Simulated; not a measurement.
A relaxed cell of SrCdCl₄ is given with its symmetry left out. The cell was found from a structure generator's guess, not taken from experiment.

All numbers below come from DFT PBE+D3(BJ), scalar-relativistic, plane waves, PAW. Cutoff 420 eV, Γ-centred mesh, Gaussian smearing, no spin polarisation.

```
Sr Cd Cl
1.0
     4.09778    0.00000    0.00000
    -2.04889    3.54878    0.00000
     0.00000    0.00000   13.05393
Sr Cd Cl
1 1 4
Direct
  0.00000 0.00000 0.50000
  0.00000 0.00000 0.00000
  0.33333 0.66667 0.10133
  0.66667 0.33333 0.89867
  0.66667 0.33333 0.62075
  0.33333 0.66667 0.37925
```

Energies over the elements count from the elements' standard structures at the same level (Cl₂ as a molecule), with no fitted energy shifts.

(1) What space group does it have?

(2) How far does it lie from the elements in energy?

(3) Is it a metal?

Answers

(1) P-3m1 (No. 164). Conventional cell: a = 4.098 Å, c = 13.054 Å. Around Sr lie 6 Cl at 2.84 Å; Cd is surrounded by 6 Cl at 2.71 Å; Cl on its first site is surrounded by 3 Cd at 2.71 Å; Cl on its second site has 3 Sr at 2.84 Å.

(2) −1.840 eV/atom. Whether it is stable depends on the other phases of the system, which aren't compared here.

(3) No, the gap on the 6×6×2 mesh is 3.50 eV.

The last run used a 6×6×2 mesh (in the run's order of axes) for its 6-atom cell and Gaussian smearing of 0.02 eV. Kohn–Sham gaps at this level usually fall short of measured ones. Symmetry constrained the relaxation, so the result can be a saddle point.

Wall time of the runs with 6 atoms in the input, where recorded: PBE+D3(BJ) single point, 9.4 s; PBE+D3(BJ) cell relaxation (2 runs), 34 to 69 s each. They ran on one thread of Intel Xeon at 2.5 GHz (Skylake/Cascade Lake). Launch command: `dft run input.yaml --threads 1 --pin off --max-ram 2560MiB --backend cpu --events-out ev --progress --plain --runs-dir out`. The times give a sense of scale, and aren't a controlled comparison. The hosts were shared, and the program was a development build.
